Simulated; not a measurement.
## Energy landscape near a Li₃Al structure

All numbers below come from an electronic-structure code, DFT PBEsol, scalar-relativistic, plane waves, PAW.

Cutoff 420 eV; k points 16×16×16 on the computed 4-atom cell (Γ-centred); Gaussian smearing, width 0.10 eV; no spin polarisation.

Reference cell:

```xyz
4
Lattice="-1.9515 1.9515 4.3677 1.9515 -1.9515 4.3677 1.9515 1.9515 -4.3677" Properties=species:S:1:pos:R:3 pbc="T T T"
Li    0.0000    1.9515    2.1838
Li    1.9515    0.0000    2.1838
Li    0.0000    0.0000    4.3677
Al    0.0000    0.0000    0.0000
```

Each variant moves atoms of this cell by the vectors given, if any (Å), and then applies a symmetric strain (tensor components, Cartesian axes). The reference cell isn't relaxed at this level. Energies are per atom at zero smearing, counted from the lowest variant. Pressure is positive in compression.

1. strain (xx yy zz yz xz xy, %) 4.30 4.30 1.30 0.00 0.00 0.00
2. strain (xx yy zz yz xz xy, %) 4.60 4.60 -1.40 0.00 0.00 0.00; moves: Li1 (0.000, 0.000, 0.029); Li2 (0.000, 0.000, 0.029); Li3 (0.000, 0.000, -0.018); Al4 (0.000, 0.000, -0.040)
3. strain (xx yy zz yz xz xy, %) -1.13 -1.13 -7.13 0.00 0.00 0.00

| result | ΔE (meV/atom) | P (GPa) | largest force (eV/Å) |
| --- | --- | --- | --- |
| A | 0.0 | -1.76 | 0.15 |
| B | 4.4 | 3.17 | 0.00 |
| C | 3.5 | -2.24 | 0.00 |

(1) Which variant gave which result?

## Answers

(1) A is 2, B is 3, C is 1. The pressure falls as the cell grows: from the smallest volume to the largest the variants are 3, 2, 1.

Time and hardware: 3 timed runs behind this (PBEsol single point; inputs of 4 atoms) took 10 to 22 s of wall time each, on one thread (processor not recorded). The program was a development build.
